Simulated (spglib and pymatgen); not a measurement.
A powder of Mg(AlC)$_{2}$ is trigonal.

Simulated powder pattern, Cu Kα, λ = 1.54184 Å (kinematic, ideal powder, no thermal factors, no anomalous dispersion; the 18 strongest lines at most, above 1 %, up to 2θ = 90°):

```
2θ (°)  I/Imax (%)
------  ----------
15.21          6.0
30.44          4.9
30.70          1.6
34.20          100
43.78           78
46.80           21
54.10           55
56.86          8.0
65.57           15
72.04           16
72.46          9.7
74.28           30
82.35          2.5
```

**Question.** What lattice and cell parameters give these lines?

**Answer.** Centring P, a = 3.391 Å, b = 3.391 Å, c = 5.824 Å, α = 90.00°, β = 90.00°, γ = 120.00°. Lines: 15.21° (0001), 30.44° (1 0 -1 0), 30.70° (0002), 34.20° (1 0 -1 1)+(0 1 -1 1), 43.78° (0 1 -1 2)+(1 0 -1 2), 46.80° (0003), 54.10° (1 1 -2 0), 56.86° (0 1 -1 3)+(1 0 -1 3), 65.57° (0 2 -2 1)+(2 0 -2 1), 72.04° (2 0 -2 2), 72.46° (1 0 -1 4)+(0 1 -1 4), 74.28° (1 1 -2 3), 82.35° (2 0 -2 3)+(0 2 -2 3). The structure behind the pattern has space group P-3m1 (No. 164); the lines alone need not fix it.

Coordinates from mp-9514 of the Materials Project (computed, not measured). By spglib and pymatgen, symprec 0.01 Å.
